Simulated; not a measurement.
# HfRu, a known structure type with other elements, at an estimated volume

```xyz
2
Lattice="3.2215 0.0000 0.0000 0.0000 3.2215 0.0000 0.0000 0.0000 3.2215" Properties=species:S:1:pos:R:3 pbc="T T T"
Ru    1.6108    1.6108    1.6108
Hf    0.0000    0.0000    0.0000
```

The numbers come from plane-wave PAW DFT: r2SCAN, no spin polarisation, 500 eV, 10×10×10 Γ-centred k points, fermi-dirac occupations (width 0.1 eV). Nothing was relaxed.

Question: Which element gives electrons and which takes them?

Answer: Bader charges in e: Hf +1.57, Ru -1.57. In the mean Hf gives up most and Ru takes most.

Question: What do density and ELF say about some of the short contacts?

Answer: Ru–Hf at 2.79 Å: least valence density 0.31 e/Å³ and ELF 0.20 there. Ru–Ru at 3.22 Å: least valence density 0.25 e/Å³ and ELF 0.48 there. Hf–Hf at 3.22 Å: least valence density 0.18 e/Å³ and ELF 0.23 there. These are pseudo-fields; inside the PAW spheres they differ from the all-electron ones.

Question: What does the stress say?

Answer: The pressure is 1.5 GPa (compression positive), so with the atoms held at these fractions the cell would first expand.

Question: Is there a gap?

Answer: It is a metal, with about 0.32 states/eV a cell as the mean within 0.25 eV of the Fermi level, mostly Hf d (50 %) and Ru d (29 %).

Question: Is it stable against the elements?

Answer: -0.86 eV an atom against the elements' usual phases (free molecules for gases, crystals otherwise, with no correction for O₂ or N₂), so it is bound against them; other compounds may still compete. Relaxing would lower it.

Origin: a known structure type with other elements, at an estimated volume, so it need not be a known compound.

Cost: 16 s on 1 thread of Intel(R) Xeon(R) Platinum 8488C (Sapphire Rapids), on a shared host, peak memory 0.5 GiB (start from a saved density). The time holds forces, stress, Bader, DOS, bands, ELF.
